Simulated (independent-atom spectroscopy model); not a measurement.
X-ray reflectivity of Fe / TaN / Au / SiC

Simulated: specular X-ray reflectivity by Parratt recursion with Névot-Croce roughness and Henke factors; no beam divergence or background; θ is the grazing angle of incidence, not 2θ. Photon energy 10000 eV; layers from the top.

| layer | density (g/cm³) | thickness (nm) | roughness of its top (nm) |
| --- | --- | --- | --- |
| Fe | 7.22 | 50.2 | 0.17 |
| TaN | 14.22 | 6.58 | 0.25 |
| Au | 19.16 | 3.11 | 0.78 |
| SiC | 3.21 | substrate | 0.43 |

```
θ (°)  log₁₀ R
 0.06    -0.02
 0.07    -0.02
 0.08    -0.02
 0.09    -0.02
  0.1    -0.03
 0.11    -0.03
 0.12    -0.03
 0.13    -0.04
 0.14    -0.04
 0.15    -0.04
 0.16    -0.05
 0.17    -0.05
 0.18    -0.06
 0.19    -0.06
  0.2    -0.07
 0.21    -0.07
 0.22    -0.08
 0.23    -0.09
 0.24    -0.10
 0.25    -0.11
 0.26    -0.13
 0.27    -0.15
 0.28    -0.18
 0.29    -0.23
  0.3    -0.32
 0.31    -0.46
 0.32    -0.62
 0.33    -0.80
 0.34    -0.75
 0.35    -1.00
 0.36    -1.28
 0.37    -0.94
 0.38    -0.99
 0.39    -1.61
  0.4    -1.55
 0.41    -1.10
 0.42    -1.18
 0.43    -1.77
 0.44    -2.00
 0.45    -1.41
 0.46    -1.38
 0.47    -1.77
 0.48    -2.23
 0.49    -1.74
  0.5    -1.62
 0.51    -1.92
 0.52    -2.49
 0.53    -1.95
 0.54    -1.66
 0.55    -1.76
 0.56    -2.38
 0.57    -2.96
 0.58    -1.89
 0.59    -1.64
  0.6    -1.72
 0.61    -2.23
 0.62    -3.43
 0.63    -2.08
 0.64    -1.73
 0.65    -1.72
```

The reflectivity stays below one half from 0.3° on. Away from its ends the grid shows 8 minima deeper than 0.02 in log₁₀ R, and log₁₀ R is -1.7 at 0.65°.
